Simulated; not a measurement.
A generated cell, not matched to a known phase here, of MgBe2S3: P-3m1 (No. 164), hP6; a = b = 3.4033 Å, c = 8.4560 Å, α = β = 90.00°, γ = 120.00°; S 2d (0.667, 0.333, 0.307); S 1a (0.000, 0.000, 0.000); Mg 1b (0.000, 0.000, 0.500); Be 2d (0.333, 0.667, 0.160). Calculation: PBE (plane waves to 420 eV, PAW, scalar-relativistic). Element references, the lowest calculated here: Be (P6₃/mmc), S (Fddd), Mg (P6₃/mmc).

Total energies (eV/atom, σ → 0; comparable only within this code, potentials and settings):

```json
[
 {"phase": "MgBe2S3 (P-3m1)", "E (eV/atom)": "-803.356"},
 {"phase": "Be (P6₃/mmc)", "E (eV/atom)": "-92.765"},
 {"phase": "S (Fddd)", "E (eV/atom)": "-902.059"},
 {"phase": "Mg (P6₃/mmc)", "E (eV/atom)": "-1923.804"},
 {"phase": "MgS (Fm-3m)", "E (eV/atom)": "-1414.374"}
]
```

Q: What is the formation energy of this P-3m1 form of MgBe2S3 from the elements?

A: E_f = -803.356 − [1 × (-1923.804) + 2 × (-92.765) + 3 × (-902.059)] / 6 = -0.77 eV/atom (-4.6 eV per formula unit).

A lower structure of this composition may exist.

Static energies, no anion corrections, no zero-point energy. Values are rounded to 0.01 eV/atom. Not shown to be the ambient phase of their composition (a lower form may be missing, and a cell relaxed within its start's symmetry can be a saddle point): MgBe2S3 (P-3m1). The compounds carry no spin polarisation.
